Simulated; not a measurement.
AuCu3-type BaHg3

Computed with an electronic-structure code (plane waves, PAW, 420 eV cutoff): PBE, scalar-relativistic, no spin polarisation, 8×8×8 k-mesh, Gaussian smearing of 0.05 eV. The datasets are the program's generated set soft_2.

```
Ba Hg
1.0
     5.06288    0.00000    0.00000
     0.00000    5.06288    0.00000
     0.00000    0.00000    5.06288
Ba Hg
1 3
Direct
  0.00000 0.00000 0.00000
  0.00000 0.50000 0.50000
  0.50000 0.50000 0.00000
  0.50000 0.00000 0.50000
```

The cell came from substitution into a structure type; no database entry of this phase was matched, which doesn't show that none exists.

The run above is the reference. The same cell was run again with other input settings; several of them aren't fit for production, so the rows show the settings' effect and aren't properties of the material.

```tsv
keys changed	outcome	ΔE (meV/atom)	P (GPa)	gap on the mesh (eV)	cell moment (μB)	largest force component (eV/Å)	SCF iterations	rough core-seconds	new warnings
none (reference)	converged	0.0	0.0	metal	–	0.000	–	–	–
scf.occupations.method: "gaussian" → "cold"; scf.occupations.width: 0.05 → 0.15	converged	0.2	0.0	metal	–	0.000	7	8	–
kpoints.mp_grid.grid: [8, 8, 8] → [5, 5, 5]	converged	15.7	0.1	metal	–	0.000	7	2.5	–
hamiltonian.pseudopotentials: {"kind": "nc"}	converged	–	-0.7	metal	–	0.000	9	14	cutoff below recommended
basis.ecutrho_ratio: 4 → 8; kpoints.mp_grid.grid: [8, 8, 8] → [6, 6, 6]	converged	-1.0	-0.1	metal	–	0.000	6	5	–
kpoints.mp_grid.grid: [8, 8, 8] → [6, 6, 6]	converged	-1.0	-0.1	metal	–	0.000	7	7	–
scf.initial_density.chi_scale: 0.3	converged	0.0	0.0	metal	–	0.000	11	14	–
```

ΔE is the energy with the smearing extrapolated to zero. It is left out where the change alters the Hamiltonian or the spin treatment. The varied runs start from atomic densities (corrected by the program's trained start where that serves), with the default search for lower states unless a row changes it.

(1) What happens with these changes: hamiltonian.dispersion: "d3bj"; scf.eigensolver.kind: "davidson"; basis.precision: "f64"?

(2) What happens with these changes: scf.occupations.width: 0.05 → 0.005; accuracy: "high"; basis.ecutwfc: 420 → "550 eV"?

Answers:

(1) outcome converged, P (GPa) -1.7, gap on the mesh (eV) metal, largest force component (eV/Å) 0.000, SCF iterations 6, rough core-seconds 15.

(2) outcome converged, ΔE (meV/atom) -1.4, P (GPa) 0.0, gap on the mesh (eV) metal, largest force component (eV/Å) 0.000, SCF iterations 10, rough core-seconds 12.

Changing scf.initial_density.chi_scale only steers the path to self-consistency, so the energy stays within 0.5 meV/atom.

Other pseudopotential files need their own cutoff; where it is too low, pressure and moments show the cutoff and not the files.

The pair part of a dispersion correction pulls inward (a three-body part mostly pushes out), and in metals and ionic crystals with large ions it often overbinds.

1 further run (cut off, refused for memory, with changed atoms or starts, or in doubt) is left out.

Of the reference: These numbers lack spin–orbit coupling.

Hardware for the timed runs behind this: 2 threads of Arm Neoverse V2. The hosts were shared, and the program was a development build.
